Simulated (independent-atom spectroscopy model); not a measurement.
## Simulated characterisation of TbHg

Density 11.883 g/cm³ (from a cell in the Crystallography Open Database); formula mass 360 g/mol; mass fractions Tb 44.2 %, Hg 55.8 %.

**Photoelectron survey.** Simulated survey. Each area is atoms × Dirac-Hartree-Slater cross section × dipole angular factor (unpolarised light) × TPP-2M mean free path, with flat transmission and tabulated elemental binding energies, so there are no chemical shifts. The TPP-2M gap parameter is set to 0, which shortens the paths if the solid is an insulator. At this photon energy non-dipole terms are ignored and TPP-2M is extrapolated. Listed are full shells bound by more than 14 eV, with kinetic energy above 150 eV and area above 1 % of the strongest (a doublet is listed only if both partners pass the cuts on binding and kinetic energy, and then whole if its stronger partner passes 1 %); Auger lines and the 2s levels of N, O and F are left out, and shallow levels are bands in real solids.

Conditions: photon energy 2984.3 eV, 90° between source and analyser.

```
binding energy (eV)  assignment  relative intensity
               22.6    Tb 5p3/2                 2.7
               28.7    Tb 5p1/2                 1.5
               45.6       Tb 5s                 1.6
               64.5    Hg 5p3/2                 6.5
               83.1    Hg 5p1/2                 3.2
               99.9    Hg 4f7/2                16.5
              104.0    Hg 4f5/2                13.2
              127.0       Hg 5s                 3.0
              150.5       Tb 4d                32.5
              284.1    Tb 4p3/2                19.2
              322.4    Tb 4p1/2                 9.7
              358.8    Hg 4d5/2                45.6
              378.2    Hg 4d3/2                32.7
              396.0       Tb 4s                 8.4
              576.6    Hg 4p3/2                30.9
              680.2    Hg 4p1/2                13.5
              802.2       Hg 4s                10.8
             1241.1    Tb 3d5/2                81.8
             1276.9    Tb 3d3/2                57.6
             1611.0    Tb 3p3/2                49.7
             1768.0    Tb 3p1/2                21.9
             1968.0       Tb 3s                14.6
             2295.0    Hg 3d5/2               100.0
             2385.0    Hg 3d3/2                62.6
```

**Electron-excited X-ray lines.** Simulated for a thin foil from relativistic binary-encounter-Bethe cross sections with tabulated yields, Coster-Kronig feeding and branching; no absorption or detector response. Only a fixed set of main lines is modelled (Kα, Kβ; from Sc Lℓ, Lη, Lα, Lβ1-4,6,15, Lγ1-3; from Gd Mα and Mβ, which are rough), and Siegbahn partners within 80 eV are merged at their weighted mean. Lines under 0.5 % are left out.

Conditions: 100 keV beam, spectrum up to 10 keV.

Peaks as energy (keV) (assignment, relative intensity): 1.239 (Tb Mα1,2, 39.8), 1.272 (Tb Mβ, 15.4), 2.195 (Hg Mα1,2, 100.0), 2.281 (Hg Mβ, 53.2), 5.546 (Tb Lℓ, 2.3), 6.269 (Tb Lα1,2, 55.6), 6.284 (Tb Lη, 0.66), 6.940 (Tb Lβ4, 4.7), 6.977 (Tb Lβ1, 24.4), 7.097 (Tb Lβ3, 6.6), 7.116 (Tb Lβ6, 0.54), 7.367 (Tb Lβ2,15, 9.4), 8.105 (Tb Lγ1, 4.3), 8.413 (Tb Lγ2,3, 2.8), 8.722 (Hg Lℓ, 2.8), 9.899 (Hg Lα2, 5.6), 9.989 (Hg Lα1, 49.4).

**X-ray fluorescence.** Calculated with the Sherman equation for a thick sample under monochromatic light: primary fluorescence only, ideal detector. Only a fixed set of main lines is modelled (Kα, Kβ; from Sc Lℓ, Lη, Lα, Lβ1-4,6,15, Lγ1-3; from Gd Mα and Mβ, which are rough), and Siegbahn partners within 80 eV are merged at their weighted mean. Lines under 1 keV or 0.3 % are left out.

Conditions: 17.479 keV photons, incidence 60°, take-off 40° from the surface.

```tsv
energy (keV)	assignment	relative intensity	depth (μm)
2.195	Hg Mα1,2	2.2	0.29
2.281	Hg Mβ	1.4	0.32
5.546	Tb Lℓ	0.51	1.1
6.269	Tb Lα1,2	15.8	1.4
6.940	Tb Lβ4	2.6	1.7
6.977	Tb Lβ1	12.1	1.7
7.097	Tb Lβ3	3.8	1.8
7.367	Tb Lβ2,15	3.7	1.9
8.105	Tb Lγ1	2.1	1.7
8.413	Tb Lγ2,3	1.4	1.6
8.722	Hg Lℓ	4.4	1.6
9.899	Hg Lα2	11.2	2.0
9.989	Hg Lα1	100.0	2.1
10.647	Hg Lη	1.9	2.3
11.481	Hg Lβ6	1.8	2.7
11.561	Hg Lβ4	7.2	2.7
11.824	Hg Lβ1	84.5	2.8
11.923	Hg Lβ2,15	28.7	2.8
11.992	Hg Lβ3	8.6	2.9
13.830	Hg Lγ1	16.8	2.8
14.158	Hg Lγ2	2.0	2.9
14.262	Hg Lγ3	2.1	2.6
```

The depth is the 1/e sampling depth of each line in this geometry.
